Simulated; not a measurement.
Input:

CaTiSe$_{2}$:
```
CaTiSe2
1.0
    3.76800     0.00000     0.00000
   -1.88400     3.26319     0.00000
    0.00000     0.00000     6.73623
Se Ti Ca
2 1 1
Direct
  0.66667   0.33333   0.77789
  0.33333   0.66667   0.22211
  0.00000   0.00000   0.00000
  0.00000   0.00000   0.50000
```

This is the PBE+D3(BJ)-relaxed structure.

All from PBE+D3(BJ) in a plane-wave PAW code, unless another level is named. Predict the electronic character.

metallic (no gap).

And the density of states at the Fermi level?

0.66 states/eV per atom (mean over ±0.08 eV).

Predict the formation energy from the elements (no fitted shifts).

-1.42 eV/atom.

Give the gap with spin–orbit coupling.

none (metallic).

Space group P-3m1. A made-up cell: these elements were put on the sites of a structure type; neither database checked (COD, Materials Project) lists it. Whether it is the stable phase at ambient conditions was not checked. The PBE+D3(BJ) relaxation kept the symmetry of its start; of distortions, only those at the zone centre were tested. The run is not spin-polarised. The references are the lowest solids computed at this level, not always the standard phases. Spin–orbit coupling is left out wherever it is not named.

Potentials: the later of the program's two PAW sets.
